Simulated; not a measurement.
Given:

LiNbO₂:
```xyz
8
Lattice="2.8921 0.0000 0.0000 -1.4460 2.5046 0.0000 0.0000 0.0000 10.3926" Properties=species:S:1:pos:R:3 pbc="T T T"
Li     0.0000     0.0000     0.0000
Li     0.0000     0.0000     5.1963
Nb     0.0000     1.6697     7.7945
Nb     1.4460     0.8349     2.5982
O      0.0000     1.6697     1.2823
O      1.4460     0.8349     9.1104
O      1.4460     0.8349     6.4786
O      0.0000     1.6697     3.9141
```

This is the PBEsol-relaxed structure. Tensor components refer to the Cartesian frame of this cell.

All from DFT-PBEsol with PAW potentials, unless another level is named. Predict the formation energy from the elements (no fitted shifts).

-2.46 eV/atom.

Give the electron effective mass, band 2 of 2 at the edge.

0.77 along x, 6.3 along z (mₑ).

Give the band gap.

1.66 eV (direct).

Space group P6_3/mmc. The first step of the workflow began from a Materials Project structure, measured or hypothetical; the Crystallography Open Database files this formula in space group No. 194, but the cells were not matched. Its standing as an ambient phase is unchecked. The PBEsol relaxation kept the symmetry of its start; its stability against distortions is not shown here. No spin polarisation was allowed. The references are the lowest solids computed at this level, not always the standard phases (solids in place of the gases). Scalar-relativistic: spin–orbit coupling is off unless named, which matters more the heavier the elements.

Potentials: the later of the program's two PAW sets.
